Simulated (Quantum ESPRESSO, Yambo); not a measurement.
ZnO: DFT and GW levels

```xyz
2
Lattice="0.0000 2.2793 2.2793 2.2793 0.0000 2.2793 2.2793 2.2793 0.0000" Properties=species:S:1:pos:R:3 pbc="T T T"
O      1.1396     1.1396     1.1396
Zn     0.0000     0.0000     0.0000
```

The geometry is that of Materials Project entry mp-1986, symmetrised and not relaxed again.

Starting point: norm-conserving PBE (Quantum ESPRESSO, 84 Ry, scalar-relativistic). G0W0 in Yambo: 6×6×6 Γ-centred k mesh, bands 5 to 61 and a 10 Ry block in the screening, 61 bands in G with the Bruneval-Gonze terminator, plasmon pole fitted at 27.2 eV.

* **PBE gap along the band path**: 0.76 eV
* **PBE gap between the mesh's edge points (Γ → Γ)**: 0.76 eV
* **G0W0 gap between the same points**: 1.74 eV

```csv
k point,band,E PBE (eV),E QP (eV),shift (eV),Z
Γ,VB,0.00,-0.76,-0.76,0.78
Γ,CB,0.76,0.98,0.22,0.83
L,VB,-0.80,-1.68,-0.88,0.78
L,CB,5.57,6.16,0.58,0.82
X,VB,-2.23,-3.30,-1.07,0.78
X,CB,5.31,5.62,0.31,0.83
```

Energies count from the PBE valence-band maximum.

Nearest settings tried, and what they do to the gap: 40 bands in G: +16 meV; 40 bands in W, 40 bands in G: +70 meV; 8 Ry block (65 vectors against 89): -47 meV; 4×4×4 mesh: -137 meV. So the settings aren't converged at that level. Oxides, nitrides and fluorides with a shallow 3d shell are known to need far more bands and larger blocks.

This is not the ordinary phase of the substance.
